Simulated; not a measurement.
Data sheet: NaNbO3 (DFT)

NaNbO₃:
```xyz
20
Lattice="5.5232 0.0000 0.0000 0.0000 7.7749 0.0000 0.0000 0.0000 5.4599" Properties=species:S:1:pos:R:3 pbc="T T T"
Na     2.6279     1.9437     5.4370
Na     5.3895     1.9437     2.7529
Na     2.8954     5.8312     0.0230
Na     0.1337     5.8312     2.7070
Nb     0.0000     0.0000     0.0000
Nb     2.7616     3.8875     2.7300
Nb     0.0000     3.8875     0.0000
Nb     2.7616     0.0000     2.7300
O      0.0727     1.9437     0.3681
O      2.8343     1.9437     2.3619
O      5.4505     5.8312     5.0918
O      2.6889     5.8312     3.0981
O      1.5818     4.1559     1.1616
O      4.3434     7.5065     1.5684
O      3.9414     0.2684     4.2984
O      1.1798     3.6190     3.8915
O      3.9414     3.6190     4.2984
O      1.1798     0.2684     3.8915
O      1.5818     7.5065     1.1616
O      4.3434     4.1559     1.5684
```

Space group Pnma (No. 62); conventional cell a = 5.5232 Å, b = 7.7749 Å, c = 5.4599 Å, α = β = γ = 90.00°.

Method: plane-wave PAW PBEsol. Geometry: relaxed at this level of theory. Other levels are named where they apply.

Cell and energy:

```yaml
volume_per_atom: 11.72 Å³
density: 4.64 g/cm³
Formation energy from the elements (no fitted shifts): -2.52 eV/atom
```

Electronic structure:

```yaml
band_gap: 2.05 eV (smallest direct gap 2.05 eV)
valence_band_maximum: off the standard path, at k = (-0.073, 0.000, -0.125) in fractions of the reciprocal vectors
conduction_band_minimum: at Γ
electron_effective_mass: 0.31, 0.49, 0.62 mₑ (principal values)
hole_effective_mass: 3.2, 4.2, 7.1 mₑ (principal values)
HSE06 gap on the PBEsol cell: 3.40 eV
```

Mechanics:

```yaml
Bulk modulus (Birch–Murnaghan fit): 121 GPa
Pressure derivative B′: 4.1
Elastic constants (relaxed ions, GPa): C11 = 233, C22 = 264, C33 = 222, C12 = 76.3, C13 = 74.2, C23 = 36.4, C44 = 80.9, C55 = 101, C66 = 82.6
mechanical_stability: stable (all eigenvalues of C positive)
hill_bulk_and_shear_moduli: 121 and 87.4 GPa
Young's modulus: 211 GPa
Poisson's ratio: 0.21
debye_temperature_from_the_elastic_constants: 628 K
```

The cell was relaxed with PBEsol under the symmetry of its start. The run is not spin-polarised. The references are the lowest solids computed at this level, not always the standard phases (solids in place of the gases). Spin–orbit coupling is left out wherever it is not named.

Potentials: the later of the program's two PAW sets.
